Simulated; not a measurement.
Input file for the program:

Input:
```yaml
crystal:
  lattice:
    - [0.0, 2.73155, 2.73155]
    - [2.73155, 0.0, 2.73155]
    - [2.73155, 2.73155, 0.0]
  atoms:
    - { symbol: Ca, position: [0.0, 0.0, 0.0] }
    - { symbol: F, position: [0.25, 0.25, 0.25] }
    - { symbol: F, position: [0.75, 0.75, 0.75] }
kpoints:
  mp_grid: { grid: [8, 8, 8] }
basis: { xc_grid: 2 }
hamiltonian:
  xc: pbesol
  pseudopotentials: { kind: paw }
scf:
  occupations: { method: gaussian, width: 0.05 }
relax:
  f_tol: 0.02
  max_steps: 150
  cell: {}
output: { eigenvalues: true }
```

Output (shortened):

```
Pseudopotential: Ca, paw, valence charge 10
Pseudopotential: F, paw, valence charge 7
Functional definition: PBEsol
Crystal: 3 atoms, lattice volume = 40.762 Å³
Basis set: ecut = 420 eV, 821 PW (Γ), exchange–correlation on 54×54×54 points (8 copies of the dense FFT grid, shifted against one another)
Bands: 16, of which v1, the nominal top of the filled ones, is band 12 counted from 1 (11 counted from 0)
Symmetry: 48 space group operations
Space group: Fm-3m (ITA 225), of the structure as read, at distance tolerance 3.4e-5 Å
k-points: 29 of 512
SCF iter   1: F=—  HF=-3400.896798 eV  |F-HF|=—  |Δ(HF+E_count)|=         —  Δρ=1.36e-2  dr2=4.72e-2  ethr=1.77e-3  ⟨swp⟩=6.7  Hψ=2838  notcnv=0
preconditioner: auto → none
SCF iter   2: F=—  HF=-3400.884127 eV  |F-HF|=—  |Δ(HF+E_count)|=   1.27e-2  Δρ=5.98e-3  dr2=7.97e-3  ethr=1.97e-4  ⟨swp⟩=2.1  Hψ=1130  notcnv=0
SCF iter   3: F=—  HF=-3400.881709 eV  |F-HF|=—  |Δ(HF+E_count)|=   2.42e-3  Δρ=7.61e-4  dr2=1.62e-4  ethr=3.32e-5  ⟨swp⟩=2.0  Hψ=793  notcnv=0
SCF iter   4: F=—  HF=-3400.881732 eV  |F-HF|=—  |Δ(HF+E_count)|=   2.24e-5  Δρ=2.64e-4  dr2=8.20e-6  ethr=6.76e-7  ⟨swp⟩=2.8  Hψ=812  notcnv=0
SCF iter   5: F=—  HF=-3400.881589 eV  |F-HF|=—  |Δ(HF+E_count)|=   1.43e-4  Δρ=4.14e-5  dr2=5.12e-7  ethr=3.42e-8  ⟨swp⟩=2.0  Hψ=725  notcnv=0
SCF iter   6: F=-3400.881589 eV  HF=-3400.881589 eV  |F-HF|=2.57e-9  |Δ(HF+E_count)|=   4.35e-8  Δρ=5.36e-6  dr2=6.90e-9  ethr=4.17e-10  ⟨swp⟩=5.0  Hψ=2151  notcnv=0
SCF 1 converged in 6 iterations: F = -3400.881589 eV  dr2 = 6.90e-9
relax step   1: F+E_penalty+E_count = -3400.88158877 eV  Δ(F+E_penalty+E_count) = +0.000e0 eV  max|allowed force component| = 3.855e-18 eV/Å  Δτ_max = 0.0000 Å  P = -1.923 GPa  Ω = 40.762 Å³  (6 SCF iters, dr2 threshold 1.00e-7 eV, accepted)
Crystal: 3 atoms, lattice volume = 39.991 Å³
Basis set: ecut = 420 eV, 749 PW (Γ), exchange–correlation on 54×54×54 points (8 copies of the dense FFT grid, shifted against one another)
iter 1 solved again at ethr=6.00e-6 eV; its pass at ethr=3.10e-3 eV (dr2=1.44e-3 eV) is discarded
SCF iter   1: F=—  HF=-3400.890451 eV  |F-HF|=—  |Δ(HF+E_count)|=         —  Δρ=1.49e-3  dr2=1.42e-3  ethr=6.00e-6  ⟨swp⟩=1.0  Hψ=2855  notcnv=0
preconditioner: auto → none
SCF iter   2: F=—  HF=-3400.890020 eV  |F-HF|=—  |Δ(HF+E_count)|=   4.31e-4  Δρ=1.21e-3  dr2=3.00e-4  ethr=5.90e-6  ⟨swp⟩=2.0  Hψ=840  notcnv=0
SCF iter   3: F=—  HF=-3400.889980 eV  |F-HF|=—  |Δ(HF+E_count)|=   3.98e-5  Δρ=3.41e-4  dr2=4.68e-5  ethr=1.25e-6  ⟨swp⟩=2.0  Hψ=783  notcnv=0
SCF iter   4: F=—  HF=-3400.889857 eV  |F-HF|=—  |Δ(HF+E_count)|=   1.23e-4  Δρ=1.18e-4  dr2=7.25e-6  ethr=1.95e-7  ⟨swp⟩=2.1  Hψ=563  notcnv=0
SCF iter   5: F=—  HF=-3400.889860 eV  |F-HF|=—  |Δ(HF+E_count)|=   2.96e-6  Δρ=2.73e-5  dr2=3.94e-7  ethr=3.02e-8  ⟨swp⟩=3.0  Hψ=887  notcnv=0
SCF iter   6: F=-3400.889860 eV  HF=-3400.889860 eV  |F-HF|=5.30e-9  |Δ(HF+E_count)|=   4.00e-7  Δρ=3.19e-6  dr2=5.59e-9  ethr=1.25e-9  ⟨swp⟩=5.1  Hψ=1950  notcnv=0
SCF 2 converged in 6 iterations: F = -3400.889860 eV  dr2 = 5.59e-9
relax step   2: F+E_penalty+E_count = -3400.88986035 eV  Δ(F+E_penalty+E_count) = -8.272e-3 eV  max|allowed force component| = 6.939e-18 eV/Å  Δτ_max = 0.0000 Å  P = -0.228 GPa  Ω = 39.991 Å³  energy of the carried Pulay correction = +3.033e-3 eV  (6 SCF …
Crystal: 3 atoms, lattice volume = 39.889 Å³
iter 1 solved again at ethr=9.90e-8 eV; its pass at ethr=3.10e-3 eV (dr2=2.38e-5 eV) is discarded
SCF iter   1: F=—  HF=-3400.890469 eV  |F-HF|=—  |Δ(HF+E_count)|=         —  Δρ=1.99e-4  dr2=2.54e-5  ethr=9.90e-8  ⟨swp⟩=2.0  Hψ=2777  notcnv=0
preconditioner: auto → none
SCF iter   2: F=—  HF=-3400.890333 eV  |F-HF|=—  |Δ(HF+E_count)|=   1.35e-4  Δρ=1.62e-4  dr2=5.39e-6  ethr=9.90e-8  ⟨swp⟩=2.1  Hψ=787  notcnv=0
SCF iter   3: F=—  HF=-3400.890333 eV  |F-HF|=—  |Δ(HF+E_count)|=   5.64e-7  Δρ=4.68e-5  dr2=8.71e-7  ethr=2.24e-8  ⟨swp⟩=2.0  Hψ=783  notcnv=0
SCF iter   4: F=-3400.890333 eV  HF=-3400.890333 eV  |F-HF|=4.69e-8  |Δ(HF+E_count)|=   1.05e-7  Δρ=1.46e-5  dr2=1.07e-7  ethr=5.39e-10  ⟨swp⟩=3.0  Hψ=1741  notcnv=0
SCF 3 converged in 4 iterations: F = -3400.890333 eV  dr2 = 1.07e-7
relax step   3: F+E_penalty+E_count = -3400.89033303 eV  Δ(F+E_penalty+E_count) = -4.727e-4 eV  max|allowed force component| = 3.315e-17 eV/Å  Δτ_max = 0.0000 Å  P = +0.007 GPa  Ω = 39.889 Å³  energy of the carried Pulay correction = +3.435e-3 eV  (4 SCF …
Crystal: 3 atoms, lattice volume = 39.889 Å³
iter 1 solved again at ethr=9.11e-7 eV; its pass at ethr=3.10e-3 eV (dr2=2.19e-4 eV) is discarded
SCF iter   1: F=—  HF=-3400.887532 eV  |F-HF|=—  |Δ(HF+E_count)|=         —  Δρ=2.14e-4  dr2=2.82e-6  ethr=9.11e-7  ⟨swp⟩=2.1  Hψ=3885  notcnv=0
preconditioner: auto → none
SCF iter   2: F=—  HF=-3400.887403 eV  |F-HF|=—  |Δ(HF+E_count)|=   1.29e-4  Δρ=9.29e-5  dr2=1.10e-6  ethr=1.17e-8  ⟨swp⟩=2.0  Hψ=783  notcnv=0
SCF iter   3: F=—  HF=-3400.887403 eV  |F-HF|=—  |Δ(HF+E_count)|=   3.89e-7  Δρ=5.06e-5  dr2=1.94e-7  ethr=4.58e-9  ⟨swp⟩=2.0  Hψ=638  notcnv=0
SCF iter   4: F=—  HF=-3400.887404 eV  |F-HF|=—  |Δ(HF+E_count)|=   1.13e-7  Δρ=2.96e-6  dr2=9.91e-10  ethr=8.06e-10  ⟨swp⟩=2.0  Hψ=783  notcnv=0
SCF iter   5: F=—  HF=-3400.887404 eV  |F-HF|=—  |Δ(HF+E_count)|=   1.46e-9  Δρ=5.69e-7  dr2=4.29e-11  ethr=4.13e-12  ⟨swp⟩=2.1  Hψ=742  notcnv=0
SCF iter   6: F=-3400.887404 eV  HF=-3400.887404 eV  |F-HF|=8.19e-12  |Δ(HF+E_count)|=  6.59e-11  Δρ=1.50e-7  dr2=2.58e-12  ethr=1.00e-12  ⟨swp⟩=5.0  Hψ=1858  notcnv=0
SCF 4 converged in 6 iterations: F = -3400.887404 eV  dr2 = 2.58e-12
relax step   4: F+E_penalty+E_count = -3400.88740353 eV  Δ(F+E_penalty+E_count) = +2.929e-3 eV  max|allowed force component| = 3.662e-17 eV/Å  Δτ_max = 0.0000 Å  P = -0.156 GPa  Ω = 39.889 Å³  stress off target by 1.56e-1 GPa  SCF on the basis re-selected at …
basis re-selected at this cell: Δ(F+E_penalty+E_count) = +2.929e-3 eV, ΔP = -0.163 GPa vs the last step
Crystal: 3 atoms, lattice volume = 39.822 Å³
iter 1 solved again at ethr=4.27e-8 eV; its pass at ethr=3.10e-3 eV (dr2=1.03e-5 eV) is discarded
SCF iter   1: F=—  HF=-3400.887834 eV  |F-HF|=—  |Δ(HF+E_count)|=         —  Δρ=1.32e-4  dr2=1.10e-5  ethr=4.27e-8  ⟨swp⟩=2.0  Hψ=2749  notcnv=0
preconditioner: auto → none
SCF iter   2: F=—  HF=-3400.887703 eV  |F-HF|=—  |Δ(HF+E_count)|=   1.31e-4  Δρ=1.07e-4  dr2=2.30e-6  ethr=4.27e-8  ⟨swp⟩=2.0  Hψ=809  notcnv=0
SCF iter   3: F=—  HF=-3400.887702 eV  |F-HF|=—  |Δ(HF+E_count)|=   2.61e-7  Δρ=3.07e-5  dr2=3.71e-7  ethr=9.60e-9  ⟨swp⟩=2.0  Hψ=781  notcnv=0
SCF iter   4: F=-3400.887702 eV  HF=-3400.887702 eV  |F-HF|=1.73e-8  |Δ(HF+E_count)|=   3.78e-8  Δρ=9.89e-6  dr2=4.81e-8  ethr=2.54e-10  ⟨swp⟩=3.0  Hψ=1720  notcnv=0
SCF 5 converged in 4 iterations: F = -3400.887702 eV  dr2 = 4.81e-8
relax step   5: F+E_penalty+E_count = -3400.88770232 eV  Δ(F+E_penalty+E_count) = -2.988e-4 eV  max|allowed force component| = 3.084e-17 eV/Å  Δτ_max = 0.0000 Å  P = -0.003 GPa  Ω = 39.822 Å³  energy of the carried Pulay correction = +2.653e-4 eV  (4 SCF …
Crystal: 3 atoms, lattice volume = 39.822 Å³
iter 1 solved again at ethr=9.79e-7 eV; its pass at ethr=3.10e-3 eV (dr2=2.35e-4 eV) is discarded
SCF iter   1: F=—  HF=-3400.887478 eV  |F-HF|=—  |Δ(HF+E_count)|=         —  Δρ=2.20e-5  dr2=7.53e-8  ethr=9.79e-7  ⟨swp⟩=2.2  Hψ=3881  notcnv=0
preconditioner: auto → none
SCF iter   2: F=—  HF=-3400.887351 eV  |F-HF|=—  |Δ(HF+E_count)|=   1.28e-4  Δρ=1.22e-5  dr2=3.29e-8  ethr=3.14e-10  ⟨swp⟩=2.8  Hψ=875  notcnv=0
SCF iter   3: F=—  HF=-3400.887351 eV  |F-HF|=—  |Δ(HF+E_count)|=   1.09e-8  Δρ=6.11e-6  dr2=5.55e-9  ethr=1.37e-10  ⟨swp⟩=2.0  Hψ=638  notcnv=0
SCF iter   4: F=—  HF=-3400.887351 eV  |F-HF|=—  |Δ(HF+E_count)|=   5.58e-9  Δρ=8.52e-7  dr2=1.33e-10  ethr=2.31e-11  ⟨swp⟩=2.1  Hψ=650  notcnv=0
SCF iter   5: F=-3400.887351 eV  HF=-3400.887351 eV  |F-HF|=2.09e-11  |Δ(HF+E_count)|=  7.28e-12  Δρ=2.75e-7  dr2=1.18e-11  ethr=1.00e-12  ⟨swp⟩=5.6  Hψ=1970  notcnv=0
SCF 6 converged in 5 iterations: F = -3400.887351 eV  dr2 = 1.18e-11
relax step   6: F+E_penalty+E_count = -3400.88735074 eV  Δ(F+E_penalty+E_count) = +3.516e-4 eV  max|allowed force component| = 2.930e-17 eV/Å  Δτ_max = 0.0000 Å  P = -0.012 GPa  Ω = 39.822 Å³  stress off target by 1.17e-2 GPa  SCF on the basis re-selected at …
basis re-selected at this cell: Δ(F+E_penalty+E_count) = +3.516e-4 eV, ΔP = -0.009 GPa vs the last step
the relaxation is at rest under the 48 symmetry operations that the run kept from its start: a minimum is not shown …
SCF converged after 5 iterations
Stability not checked: this state was not tested for a lower state beside it, because too few of the mixer's solves of this state at the end of the SCF gave a …
Free energy (F): -3400.887351 eV
Harris-Foulkes:  -3400.887351 eV  (|F-HF|=2.09e-11)
Internal energy: -3400.887351 eV  (E = F + TS)
E sigma→0 (E₀):  -3400.887351 eV
Fermi energy:    7.055740 eV
--- Per-component energies (eV) ---
  E_band       = -182.192783
  E_kinetic    = 692.654460
  E_local      = -1766.901587  (includes V_loc(G=0)·N_el)
  E_nonlocal   = 211.945618
  E_hartree    = 626.089836
  E_xc         = -294.796594
  E_vxc        = -375.419787  (∫ρ·V_xc dr)
  E_paw        = -1224.271933  (= ΣΔE_a)
  E_vpaw       = -196.655153  (= ΣTr[D̂ρ^β])
  E_aug_tail   = 0.004047  (compensation charges beyond the density's cutoff)
  E_ewald      = -1645.814878
  E_core_change = 0.203680  (= ΣΔE_core)
  E_smearing   =  0.000000  (= −TS)
  E_closure    =  0.000000  (closes the sum)
  Σ components = -3400.887351   (vs F -3400.887351, Δ=0.00e0)
  [band-id]    e_kinetic+e_local+e_nonlocal+2·e_hartree+e_vxc+e_vpaw+e_augmentation_tail = -182.192729   (vs E_band -182.192783, Δ=5.41e-5)
--- Forces (eV/Å), atoms counted from 1 ---
  atom   1  Ca     0.00000000     0.00000000     0.00000000
  atom   2  F      0.00000000     0.00000000     0.00000000
  atom   3  F      0.00000000     0.00000000     0.00000000
  max |Σ_I F_I| component: 1.16e-17 eV/Å
--- Stress (GPa, compression-positive) ---
       -0.011654       0.000000       0.000000
        0.000000      -0.011654       0.000000
        0.000000       0.000000      -0.011654
  P = ⅓ Tr σ = -0.0117 GPa (-0.117 kbar)
--- Band table (eV; the first three rows and the last of 29) ---
  k-point 0: bands = ["-32.2758", "-16.4401", "-15.6182", "-13.3021", "-13.3021", "-13.3021", "1.2223", "1.2223", "1.2223", "3.1713", "3.1713", "3.1713", "10.6789", "12.6477", "12.6477", "14.8404"]
  k-point 1: bands = ["-32.2700", "-16.4833", "-15.6611", "-13.3091", "-13.3091", "-13.2292", "1.2953", "1.2953", "1.3575", "2.9811", "3.0963", "3.0963", "11.0867", "12.6838", "12.6838", "14.6819"]
  k-point 2: bands = ["-32.2562", "-16.5570", "-15.7992", "-13.3261", "-13.3261", "-13.0449", "1.4889", "1.4889", "1.6805", "2.5844", "2.9064", "2.9064", "12.0030", "12.7690", "12.7690", "14.4252"]
  k-point 28: bands = ["-32.2234", "-16.4300", "-16.4300", "-13.4246", "-12.9440", "-12.9440", "1.0840", "1.2198", "2.3536", "2.3536", "3.1389", "3.3379", "11.8611", "13.2722", "13.4700", "13.4700"]
--- Relaxed structure (4 steps of the walk, 4 accepted, 2 SCFs on fresh bases) ---
  F+E_penalty+E_count = -3400.88735074 eV   max|allowed force component| = 2.930e-17 eV/Å   (the final SCF, on the basis selected at the relaxed cell)
  cell:  # Å, volume = 39.8219 Å³
    - [0.0, 2.710383251834657, 2.710383251834657]
    - [2.710383251834657, 0.0, 2.710383251834657]
    - [2.710383251834657, 2.710383251834657, 0.0]
  atoms:
    - { symbol: Ca, position: [0.0, 0.0, 0.0] }
    - { symbol: F, position: [0.24999999999999997, 0.24999999999999997, 0.24999999999999997] }
    - { symbol: F, position: [0.7499999999999999, 0.7499999999999999, 0.7499999999999999] }
```

Cost: about 6 core-seconds (a rough figure) on shared cores.

The cell was relaxed with PBEsol under the symmetry of its start.

Potentials: the later of the program's two PAW sets.

The program is a plane-wave DFT code.
